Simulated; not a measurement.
Input:

Input:
```yaml
crystal:
  lattice:
    - [0.0, 3.6955, 3.6955]
    - [3.6955, 0.0, 3.6955]
    - [3.6955, 3.6955, 0.0]
  atoms:
    - { symbol: K, position: [0.25, 0.25, 0.25] }
    - { symbol: K, position: [0.75, 0.75, 0.75] }
    - { symbol: S, position: [0.0, 0.0, 0.0] }
kpoints:
  mp_grid: { grid: [6, 6, 6] }
basis: { xc_grid: 2 }
hamiltonian:
  xc: pbe
  pseudopotentials: { kind: paw }
scf:
  occupations: { method: gaussian, width: 0.05 }
relax:
  f_tol: 0.02
  max_steps: 150
  cell: {}
output: { eigenvalues: true }
```

Output (shortened):

```
Pseudopotential: K, paw, valence charge 9
Pseudopotential: S, paw, valence charge 6
Functional definition: PBE
Crystal: 3 atoms, lattice volume = 100.937 Å³
Basis set: ecut = 420 eV, 1989 PW (Γ), exchange–correlation on 72×72×72 points (8 copies of the dense FFT grid, shifted against one another)
Bands: 16, of which v1, the nominal top of the filled ones, is band 12 counted from 1 (11 counted from 0)
Symmetry: 48 space group operations
Space group: Fm-3m (ITA 225), of the structure as read, at distance tolerance 4.7e-5 Å
k-points: 16 of 216
SCF iter   1: F=—  HF=-3980.855554 eV  |F-HF|=—  |Δ(HF+E_count)|=         —  Δρ=5.98e-4  dr2=7.73e-4  ethr=1.77e-3  ⟨swp⟩=5.7  Hψ=1375  notcnv=0
preconditioner: auto → none
SCF iter   2: F=—  HF=-3980.854448 eV  |F-HF|=—  |Δ(HF+E_count)|=   1.11e-3  Δρ=4.61e-4  dr2=3.61e-4  ethr=3.22e-6  ⟨swp⟩=2.0  Hψ=575  notcnv=0
SCF iter   3: F=—  HF=-3980.854365 eV  |F-HF|=—  |Δ(HF+E_count)|=   8.31e-5  Δρ=1.44e-4  dr2=1.87e-5  ethr=1.50e-6  ⟨swp⟩=2.0  Hψ=316  notcnv=0
SCF iter   4: F=—  HF=-3980.854363 eV  |F-HF|=—  |Δ(HF+E_count)|=   2.15e-6  Δρ=9.17e-5  dr2=1.08e-5  ethr=7.79e-8  ⟨swp⟩=3.0  Hψ=450  notcnv=0
SCF iter   5: F=—  HF=-3980.854361 eV  |F-HF|=—  |Δ(HF+E_count)|=   2.60e-6  Δρ=4.12e-5  dr2=2.04e-6  ethr=4.49e-8  ⟨swp⟩=2.0  Hψ=292  notcnv=0
SCF iter   6: F=-3980.854360 eV  HF=-3980.854360 eV  |F-HF|=2.27e-8  |Δ(HF+E_count)|=   5.57e-7  Δρ=5.71e-6  dr2=3.27e-8  ethr=4.17e-10  ⟨swp⟩=3.2  Hψ=1087  notcnv=0
SCF 1 converged in 6 iterations: F = -3980.854360 eV  dr2 = 3.27e-8
relax step   1: F+E_penalty+E_count = -3980.85435999 eV  Δ(F+E_penalty+E_count) = +0.000e0 eV  max|allowed force component| = 2.005e-17 eV/Å  Δτ_max = 0.0000 Å  P = +0.565 GPa  Ω = 100.937 Å³  (6 SCF iters, dr2 threshold 1.00e-7 eV, accepted)
Crystal: 3 atoms, lattice volume = 102.591 Å³
iter 1 solved again at ethr=5.43e-7 eV; its pass at ethr=3.10e-3 eV (dr2=1.30e-4 eV) is discarded
SCF iter   1: F=—  HF=-3980.858411 eV  |F-HF|=—  |Δ(HF+E_count)|=         —  Δρ=2.07e-4  dr2=9.78e-5  ethr=5.43e-7  ⟨swp⟩=2.0  Hψ=1651  notcnv=0
preconditioner: auto → none
SCF iter   2: F=—  HF=-3980.858441 eV  |F-HF|=—  |Δ(HF+E_count)|=   2.93e-5  Δρ=1.14e-4  dr2=1.95e-5  ethr=4.07e-7  ⟨swp⟩=2.0  Hψ=318  notcnv=0
SCF iter   3: F=—  HF=-3980.858473 eV  |F-HF|=—  |Δ(HF+E_count)|=   3.25e-5  Δρ=5.67e-5  dr2=8.71e-6  ethr=8.12e-8  ⟨swp⟩=2.0  Hψ=316  notcnv=0
SCF iter   4: F=-3980.858479 eV  HF=-3980.858478 eV  |F-HF|=3.02e-7  |Δ(HF+E_count)|=   5.10e-6  Δρ=1.16e-5  dr2=1.78e-7  ethr=1.25e-9  ⟨swp⟩=4.3  Hψ=1347  notcnv=0
SCF 2 converged in 4 iterations: F = -3980.858479 eV  dr2 = 1.78e-7
relax step   2: F+E_penalty+E_count = -3980.85847865 eV  Δ(F+E_penalty+E_count) = -4.119e-3 eV  max|allowed force component| = 1.542e-17 eV/Å  Δτ_max = 0.0000 Å  P = +0.240 GPa  Ω = 102.591 Å³  energy of the carried Pulay correction = -1.336e-5 eV  (4 SCF …
Crystal: 3 atoms, lattice volume = 103.843 Å³
Basis set: ecut = 420 eV, 2085 PW (Γ), exchange–correlation on 72×72×72 points (8 copies of the dense FFT grid, shifted against one another)
iter 1 solved again at ethr=2.91e-7 eV; its pass at ethr=3.10e-3 eV (dr2=6.98e-5 eV) is discarded
SCF iter   1: F=—  HF=-3980.859411 eV  |F-HF|=—  |Δ(HF+E_count)|=         —  Δρ=1.51e-4  dr2=5.32e-5  ethr=2.91e-7  ⟨swp⟩=2.0  Hψ=1659  notcnv=0
preconditioner: auto → none
SCF iter   2: F=—  HF=-3980.859419 eV  |F-HF|=—  |Δ(HF+E_count)|=   8.07e-6  Δρ=8.45e-5  dr2=1.16e-5  ethr=2.22e-7  ⟨swp⟩=2.1  Hψ=322  notcnv=0
SCF iter   3: F=—  HF=-3980.859442 eV  |F-HF|=—  |Δ(HF+E_count)|=   2.29e-5  Δρ=4.29e-5  dr2=5.32e-6  ethr=4.81e-8  ⟨swp⟩=2.0  Hψ=319  notcnv=0
SCF iter   4: F=-3980.859444 eV  HF=-3980.859444 eV  |F-HF|=1.41e-7  |Δ(HF+E_count)|=   2.08e-6  Δρ=9.47e-6  dr2=1.20e-7  ethr=5.98e-10  ⟨swp⟩=4.2  Hψ=1394  notcnv=0
SCF 3 converged in 4 iterations: F = -3980.859444 eV  dr2 = 1.20e-7
relax step   3: F+E_penalty+E_count = -3980.85944401 eV  Δ(F+E_penalty+E_count) = -9.654e-4 eV  max|allowed force component| = 6.939e-17 eV/Å  Δτ_max = 0.0000 Å  P = +0.011 GPa  Ω = 103.843 Å³  energy of the carried Pulay correction = -2.333e-5 eV  (4 SCF …
Crystal: 3 atoms, lattice volume = 103.843 Å³
iter 1 solved again at ethr=1.75e-7 eV; its pass at ethr=3.10e-3 eV (dr2=4.19e-5 eV) is discarded
SCF iter   1: F=—  HF=-3980.859495 eV  |F-HF|=—  |Δ(HF+E_count)|=         —  Δρ=1.53e-5  dr2=1.42e-7  ethr=1.75e-7  ⟨swp⟩=3.8  Hψ=2124  notcnv=0
preconditioner: auto → none
SCF iter   2: F=—  HF=-3980.859465 eV  |F-HF|=—  |Δ(HF+E_count)|=   3.01e-5  Δρ=7.07e-6  dr2=4.45e-8  ethr=5.92e-10  ⟨swp⟩=2.0  Hψ=446  notcnv=0
SCF iter   3: F=—  HF=-3980.859466 eV  |F-HF|=—  |Δ(HF+E_count)|=   8.40e-7  Δρ=3.97e-6  dr2=9.63e-9  ethr=1.86e-10  ⟨swp⟩=2.0  Hψ=318  notcnv=0
SCF iter   4: F=—  HF=-3980.859466 eV  |F-HF|=—  |Δ(HF+E_count)|=   3.18e-7  Δρ=1.78e-6  dr2=1.92e-9  ethr=4.01e-11  ⟨swp⟩=2.1  Hψ=311  notcnv=0
SCF iter   5: F=—  HF=-3980.859466 eV  |F-HF|=—  |Δ(HF+E_count)|=   7.53e-8  Δρ=3.36e-7  dr2=9.76e-11  ethr=8.01e-12  ⟨swp⟩=2.2  Hψ=413  notcnv=0
SCF iter   6: F=-3980.859466 eV  HF=-3980.859466 eV  |F-HF|=2.32e-11  |Δ(HF+E_count)|=   2.51e-9  Δρ=4.37e-8  dr2=1.46e-12  ethr=1.00e-12  ⟨swp⟩=6.0  Hψ=1037  notcnv=0
SCF 4 converged in 6 iterations: F = -3980.859466 eV  dr2 = 1.46e-12
relax step   4: F+E_penalty+E_count = -3980.85946625 eV  Δ(F+E_penalty+E_count) = -2.224e-5 eV  max|allowed force component| = 7.093e-17 eV/Å  Δτ_max = 0.0000 Å  P = +0.012 GPa  Ω = 103.843 Å³  stress off target by 1.18e-2 GPa  SCF on the basis re-selected at …
basis re-selected at this cell: Δ(F+E_penalty+E_count) = -2.224e-5 eV, ΔP = +0.000 GPa vs the last step
the relaxation is at rest under the 48 symmetry operations that the run kept from its start: a minimum is not shown …
SCF converged after 6 iterations
Free energy (F): -3980.859466 eV
Harris-Foulkes:  -3980.859466 eV  (|F-HF|=2.32e-11)
Internal energy: -3980.859466 eV  (E = F + TS)
E sigma→0 (E₀):  -3980.859466 eV
Fermi energy:    3.636275 eV
--- Per-component energies (eV) ---
  E_band       = -230.949798
  E_kinetic    = 615.483555
  E_local      = -1389.310863  (includes V_loc(G=0)·N_el)
  E_nonlocal   = 53.677112
  E_hartree    = 485.204355
  E_xc         = -368.445567
  E_vxc        = -418.497341  (∫ρ·V_xc dr)
  E_paw        = -2163.974514  (= ΣΔE_a)
  E_vpaw       = -62.710975  (= ΣTr[D̂ρ^β])
  E_aug_tail   = -0.000005  (compensation charges beyond the density's cutoff)
  E_ewald      = -1213.493539
  E_smearing   =  0.000000  (= −TS)
  E_closure    =  0.000000  (closes the sum)
  Σ components = -3980.859466   (vs F -3980.859466, Δ=0.00e0)
  [band-id]    e_kinetic+e_local+e_nonlocal+2·e_hartree+e_vxc+e_vpaw+e_augmentation_tail = -230.949807   (vs E_band -230.949798, Δ=-8.72e-6)
--- Forces (eV/Å), atoms counted from 1 ---
  atom   1  K      0.00000000     0.00000000     0.00000000
  atom   2  K      0.00000000     0.00000000     0.00000000
  atom   3  S      0.00000000     0.00000000     0.00000000
  max |Σ_I F_I| component: 1.16e-17 eV/Å
--- Stress (GPa, compression-positive) ---
        0.011804       0.000000       0.000000
        0.000000       0.011804       0.000000
        0.000000       0.000000       0.011804
  P = ⅓ Tr σ = 0.0118 GPa (0.118 kbar)
--- Band table (eV; the first three rows and the last of 16) ---
  k-point 0: bands = ["-26.7870", "-26.7119", "-10.3742", "-10.3742", "-10.3742", "-10.1513", "-10.1513", "-10.1513", "-7.1212", "2.2970", "2.2970", "2.2970", "4.7973", "7.9311", "7.9311", "9.8568"]
  k-point 1: bands = ["-26.7817", "-26.7167", "-10.3682", "-10.3611", "-10.3611", "-10.1895", "-10.1680", "-10.1680", "-7.0736", "2.1222", "2.3265", "2.3265", "5.3335", "7.9663", "7.9663", "9.3126"]
  k-point 2: bands = ["-26.7676", "-26.7300", "-10.3592", "-10.3240", "-10.3240", "-10.2592", "-10.2123", "-10.2123", "-6.9837", "1.9242", "2.3858", "2.3858", "6.3407", "8.1182", "8.1182", "8.3265"]
  k-point 15: bands = ["-26.7544", "-26.7420", "-10.5415", "-10.4480", "-10.3545", "-10.1979", "-10.1100", "-10.0953", "-6.8975", "1.9266", "2.2860", "2.4618", "6.1301", "7.9271", "8.4893", "9.3171"]
--- Relaxed structure (3 steps of the walk, 3 accepted, 1 SCFs on fresh bases) ---
  F+E_penalty+E_count = -3980.85946625 eV   max|allowed force component| = 7.093e-17 eV/Å   (the final SCF, on the basis selected at the relaxed cell)
  cell:  # Å, volume = 103.8429 Å³
    - [0.0, 3.730630375535585, 3.730630375535585]
    - [3.730630375535585, 0.0, 3.730630375535585]
    - [3.730630375535585, 3.730630375535585, 0.0]
  atoms:
    - { symbol: K, position: [0.24999999999999997, 0.24999999999999997, 0.24999999999999997] }
    - { symbol: K, position: [0.7499999999999999, 0.7499999999999999, 0.7499999999999999] }
    - { symbol: S, position: [0.0, 0.0, 0.0] }
```

Cost: roughly 5 core-seconds on shared cores.

The PBE relaxation kept the symmetry of its start.

Potentials: the later of the program's two PAW sets.

The program is a plane-wave DFT code.
